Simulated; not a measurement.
SrGa$_{4}$ in space group I4/mmm (No. 139; Sr on 2a, Ga on 4e, Ga on 4d), plane-wave PAW PBE, all energies at zero smearing, with the estimated change up to a 700 eV cutoff added, with one set of potentials and settings (totals compare only within such a set). Cell of 5 atoms (1 Sr, 4 Ga): -18678.389 eV.

```csv
element,reference phase,E (eV/atom)
Sr,"C2/m, 3 atoms in the cell",-3544.2201
Ga,"Cmce, 4 atoms in the cell",-3783.0209
```

Formation energy per atom, worked out: (-18678.389 − 1×(-3544.2201) − 4×(-3783.0209))/5 = -0.417 eV/atom (-40 kJ per mol of atoms), at 0 K, without zero-point energy or fitted corrections.

The workflow started from an entry of the Crystallography Open Database (COD). Its standing as an ambient phase is unchecked. The cell was relaxed with PBE under the symmetry of its start; its stability against distortions is not shown here. The references are the lowest solids computed at this level, not always the standard phases.

Potentials: the later of the program's two PAW sets.
